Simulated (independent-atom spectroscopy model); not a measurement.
**X-ray reflectivity of La₂O₃ / MgO**

Model calculation of the specular X-ray reflectivity by Parratt recursion with Névot-Croce roughness and Henke factors; no beam divergence or background; θ is the grazing angle of incidence, not 2θ. Photon energy 10000 eV; layers from the top.

| layer | density (g/cm³) | thickness (nm) | roughness of its top (nm) |
| --- | --- | --- | --- |
| La₂O₃ | 5.79 | 19.4 | 0.67 |
| MgO | 3.58 | substrate | 0.25 |

```csv
θ (°),log₁₀ R
0.09,-0.03
0.13,-0.05
0.17,-0.08
0.21,-0.12
0.25,-0.29
0.29,-0.81
0.33,-1.49
0.37,-1.45
0.41,-1.79
0.45,-2.36
0.49,-2.29
0.53,-2.27
0.57,-2.60
0.61,-3.12
0.65,-2.97
0.69,-2.87
0.73,-3.11
0.77,-3.69
0.81,-3.66
0.85,-3.41
0.89,-3.52
0.93,-4.04
0.97,-4.43
1.01,-3.97
1.05,-3.91
1.09,-4.26
1.13,-5.16
1.17,-4.64
1.21,-4.34
1.25,-4.49
1.29,-5.22
1.33,-5.64
1.37,-4.85
1.41,-4.79
1.45,-5.18
1.49,-7.22
1.53,-5.52
1.57,-5.16
1.61,-5.31
1.65,-6.01
```

The reflectivity stays below one half from 0.29° on. Away from its ends the grid shows 8 minima deeper than 0.02 in log₁₀ R, and log₁₀ R is -6.0 at 1.65°.
